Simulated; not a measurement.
KPrS$_{2}$:
```
CELL_PARAMETERS angstrom
      2.09978     1.21231     7.33760
     -2.09978     1.21231     7.33760
      0.00000    -2.42461     7.33760
ATOMIC_POSITIONS crystal
  Pr 0.50000 0.50000 0.50000
  K  0.00000 0.00000 0.00000
  S  0.23597 0.23597 0.23597
  S  0.76403 0.76403 0.76403
```
Starting moments (μB, in the order of the atoms Pr K S S): 2.1 0.0 0.0 0.0.

Relaxed with r²SCAN.

Task: Map the electron localisation function on the plane through (0.500, 0.500, 0.500) spanned by u = [1, 0, 0] and v = [-1, 1, 1] in lattice vectors, from r²SCAN (plane waves, PAW).

Result: x is the fraction of u, y of v (the angle between them is 52°; rows are the nearest grid lines); atoms in the plane: Pr at (0.00, 0.00), K at (0.00, 0.50), S at (0.47, 0.74), S at (0.53, 0.26).
```
y \ x   0.000  0.103  0.179  0.282  0.359  0.462  0.538  0.641  0.718  0.821  0.897   1.00
------  -----  -----  -----  -----  -----  -----  -----  -----  -----  -----  -----  -----
1.00    0.295  0.876  0.122  0.257  0.258  0.015  0.015  0.258  0.257  0.122  0.876  0.295
0.925   0.849  0.836  0.474  0.611  0.785  0.580  0.082  0.009  0.025  0.021  0.346  0.849
0.850   0.142  0.668  0.279  0.707  0.872  0.874  0.768  0.100  0.008  0.024  0.027  0.142
0.775   0.037  0.026  0.031  0.653  0.834  0.166  0.876  0.677  0.040  0.008  0.024  0.037
0.700   0.018  0.036  0.027  0.351  0.817  0.294  0.415  0.837  0.135  0.077  0.062  0.018
0.625   0.549  0.013  0.023  0.041  0.385  0.831  0.847  0.843  0.313  0.477  0.835  0.549
0.550   0.836  0.525  0.012  0.072  0.066  0.208  0.644  0.744  0.431  0.292  0.878  0.836
0.450   0.836  0.878  0.292  0.431  0.744  0.644  0.208  0.066  0.072  0.012  0.525  0.836
0.375   0.549  0.835  0.477  0.313  0.843  0.847  0.831  0.385  0.041  0.023  0.013  0.549
0.300   0.018  0.062  0.077  0.135  0.837  0.415  0.294  0.817  0.351  0.027  0.036  0.018
0.225   0.037  0.024  0.008  0.040  0.677  0.876  0.166  0.834  0.653  0.031  0.026  0.037
0.150   0.142  0.027  0.024  0.008  0.100  0.768  0.874  0.872  0.707  0.279  0.668  0.142
0.0750  0.849  0.346  0.021  0.025  0.009  0.082  0.580  0.785  0.611  0.474  0.836  0.849
0.000   0.295  0.876  0.122  0.257  0.258  0.015  0.015  0.258  0.257  0.122  0.876  0.295
```

The density is the valence pseudo-density with augmentation charge, so density and ELF within about 1 Å of a nucleus are not all-electron values.

Space group R-3m. The workflow started from an entry of the Crystallography Open Database (COD, 302 K). Whether it is the stable phase at ambient conditions was not checked. The r²SCAN relaxation kept the symmetry of its start; its stability against distortions is not shown here. Spin order of the final state: ferromagnetic, the only order run, not a proven ground state. The cell computed holds one magnetic atom, so no antiferromagnetic order was within reach. Caveat: open 4f shells can settle in a state that is not the lowest. Other orbital occupations within this spin state were not tried. No Hubbard U is applied. Scalar-relativistic: spin–orbit coupling is off unless named, which matters more the heavier the elements.

Potentials: the later of the program's two PAW sets.
